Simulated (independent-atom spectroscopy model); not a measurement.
Simulated ion backscattering from a thin film (Rutherford cross sections with L'Ecuyer screening, mean atomic weights, no energy loss or resonances); ideal resolution, and atoms about as light as the ion give no peak. Conditions: 1.5 MeV ⁴He ions, scattering angle 165°.

Question: Which composition gives this spectrum?

```tsv
energy (keV)	relative intensity
1229	86.3
1338	100.0
1402	85.1
```

In this model the signal per atom, relative to the largest, is 0.145 for the peak at 1229, 0.392 for the peak at 1338, 1.00 for the peak at 1402.

A. Ba₂ThSe₃
B. Ba₃ThSe₇
C. Ba₂ThSe₇
D. Ba₂ThSe₆

Answer: B. Assignments: 1229 Se, 1338 Ba, 1402 Th. Intensity over signal per atom gives Se 86.3/0.145 ≈ 600, Ba 100.0/0.392 ≈ 260, Th 85.1/1.00 ≈ 85, in the ratio 7 : 3 : 1.
